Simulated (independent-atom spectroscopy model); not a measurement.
Monte Carlo simulation with 6000 electron tracks, free-atom Dirac elastic cross sections and the Joy-Luo stopping power; no straggling, secondaries or channelling. Densities come from database cells, mostly DFT-relaxed, and some compounds are hypothetical. Beam energy 3 keV, normal incidence.

```tsv
material	density (g/cm³)	backscatter coefficient	depth holding 99 % of tracks (nm)
Pr₃PBr₃	5.428	0.38	100
Na₃CuBPO₇	3.118	0.16	120
PtPb	15.655	0.43	47
ZrCo₃B₂	7.717	0.30	58
PrYMg₄	3.385	0.30	140
Pr₂Cu₂O₅	7.243	0.32	67
ThSi₂Au₂	11.877	0.43	57
```

Run times: 7 timed runs behind this (inputs of 4 to 28 atoms) took 0.63 to 1.6 s of wall time each (median 0.79 s), on one thread of Intel Xeon at 2.6 GHz (Ice Lake). The hosts were shared with other jobs.
